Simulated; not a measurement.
TiN₄Si₂:
```xyz
7
Lattice="2.9275 0.0000 0.0000 -1.4638 2.5353 0.0000 0.0000 0.0000 40.0000" Properties=species:S:1:pos:R:3 pbc="T T F"
N      0.0000     1.6902    16.6510
Si     1.4638     0.8451    17.1434
N      1.4638     0.8451    18.8790
Ti     0.0000     0.0000    20.0000
N      0.0000     1.6902    21.1210
Si     0.0000     1.6902    22.8566
N      1.4638     0.8451    23.3490
```
The layer is periodic in x and y and isolated along z.

Relaxed with r²SCAN+D4.

Problem. All from r²SCAN+D4 in a plane-wave PAW code, unless another level is named. Give the ionisation potential (Kohn–Sham).

Solution. 6.19 eV.

Problem. And the HSE06 gap on the r²SCAN+D4 cell?

Solution. 1.63 eV.

Problem. Predict the HSE06 ionisation potential.

Solution. 6.70 eV.

Problem. Predict the hole effective mass, in the valley at Γ.

Solution. band 1: 0.63 mₑ; band 2: 0.26 mₑ.

Space group P-3m1 (MA2Z4 (octahedral core, outer Z over the far inner Z)-type). The layer was typed in or built on a layer type; whether it exists free-standing was not checked. The cell was relaxed with r²SCAN+D4 under the symmetry of its start; its stability against distortions is not shown here. The run is not spin-polarised.

Potentials: the later of the program's two PAW sets.
